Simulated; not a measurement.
Problem. Monolayer Zr2F2N (M2XT2 MXene (fcc sites)-type, P-3m1 in the vacuum cell, 5 atoms) is relaxed with PBE in a plane-wave PAW code. What in-plane lattice and thickness result?

Solution. a = 3.297 Å; 4.98 Å between the outermost nuclei.

Electronic character: metallic. Work function: 3.59 eV. Gap with spin–orbit coupling: none. Highest zone-centre frequency: 75.0 meV. Dynamical stability at Γ: no clearly imaginary mode.

The layer was typed in or built on a layer type; whether it exists free-standing was not checked. The cell was relaxed with PBE under the symmetry of its start. The workflow began spin-polarised and lost its moments. Scalar-relativistic: spin–orbit coupling is off unless named, which matters more the heavier the elements.

Potentials: the later of the program's two PAW sets.
